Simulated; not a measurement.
GeTePt in space group P2_13 (No. 198; Ge on 4a, Te on 4a, Pt on 4a), PBE in a plane-wave PAW code, all energies at zero smearing, with the estimated change up to a 700 eV cutoff added, with one set of potentials and settings (totals compare only within such a set). Cell of 12 atoms (4 Ge, 4 Te, 4 Pt): -95204.342 eV.

```json
[
 {"element": "Ge", "reference phase": "Fd-3m, 2 atoms in the cell", "E (eV/atom)": "-4294.9907"},
 {"element": "Te", "reference phase": "P3_221, 3 atoms in the cell", "E (eV/atom)": "-6980.0553"},
 {"element": "Pt", "reference phase": "Fm-3m, 1 atoms in the cell", "E (eV/atom)": "-12524.7059"}
]
```

Formation energy per atom, worked out: (-95204.342 − 4×(-4294.9907) − 4×(-6980.0553) − 4×(-12524.7059))/12 = -0.445 eV/atom (-43 kJ per mol of atoms), at 0 K, without zero-point energy or fitted corrections.

The workflow started from a Materials Project entry (that database holds measured and hypothetical structures alike); the Crystallography Open Database copy checked does not list it. Its standing as an ambient phase is unchecked. Symmetry was held in the PBE relaxation; its stability against distortions is not shown here. No spin polarisation was allowed. The references are the lowest solids computed at this level, not always the standard phases. Scalar-relativistic: spin–orbit coupling is off unless named, which matters more the heavier the elements.

Potentials: the earlier of the program's two PAW sets.
